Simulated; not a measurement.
Simulated powder pattern, Cu Kα, λ = 1.54184 Å (kinematic, ideal powder, no thermal factors, no anomalous dispersion; the 30 strongest lines at most, above 1 %, up to 2θ = 90°):

```tsv
2θ (°)	I/Imax (%)
13.82	82
31.79	34
32.57	9.1
34.81	14
38.29	100
42.30	8.3
48.00	43
53.87	6.2
56.64	27
57.52	8.3
58.61	13
66.43	4.2
66.88	1.4
67.23	7.9
68.23	2.1
70.44	17
73.17	10
74.69	2.0
77.35	11
81.99	1.9
85.01	17
```

The pattern belongs to a structure relaxed with LDA in a plane-wave PAW code.

Problem. Which compound is it?
A) WN, P-6m2 (N on 1a, W on 1d)
B) WSe2, P6_3/mmc (W on 2c, Se on 4f)
C) MoSe2, P6_3/mmc (Mo on 2c, Se on 4f)
D) SnSe2, R3m (Sn on 3a, Se on 3a, Se on 3a)

Solution. B, WSe2, P6_3/mmc (W on 2c, Se on 4f)

Problem. Give the lattice parameters.

Solution. a = 3.250 Å, c = 12.819 Å.

Symmetry was held in the LDA relaxation. No spin polarisation was allowed. A crystal of weakly bound layers computed without a dispersion correction: the cell and the soft elastic constants depend strongly on that. Scalar-relativistic: spin–orbit coupling is off unless named, which matters more the heavier the elements.

Potentials: the earlier of the program's two PAW sets. The files were generated under PBE; for other functionals the program regenerates the frozen cores, and for LDA and PBEsol the local potential too.
